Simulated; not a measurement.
TaTe in space group Cmcm (No. 63; Te on 4c, Ta on 4c) under volume change, plane-wave PAW PBEsol, shape and atoms relaxed at each volume.

```csv
V (Å³/atom),E − E(relaxed) (meV/atom),P (GPa)
19.115,75.8,14.05
19.745,?,?
20.375,?,?
21.005,0.0,0.00
21.635,6.7,-3.31
22.266,25.3,-6.06
22.896,53.8,-8.35
```

### Question
Some entries are withheld; supply them.

### Answer

- 19.745, E − E(relaxed) (meV/atom): 31.8
- 19.745, P (GPa): 8.51
- 20.375, E − E(relaxed) (meV/atom): 7.6
- 20.375, P (GPa): 3.95

### Question
What does a third-order Birch–Murnaghan fit give for V₀, B₀ and B′?

### Answer
V₀ = 21.01 Å³/atom, B₀ = 119 GPa, B′ = 4.7.

The start of the workflow was typed in or built on a structure type; neither database checked (COD, Materials Project) lists it. Its standing as an ambient phase is unchecked. The cell was relaxed with PBEsol under the symmetry of its start; whether a distortion lowers the energy is not shown. No spin polarisation was allowed. Spin–orbit coupling is left out wherever it is not named.

Potentials: the earlier of the program's two PAW sets. The files were generated under PBE; for other functionals the program regenerates the frozen cores, and for LDA and PBEsol the local potential too.
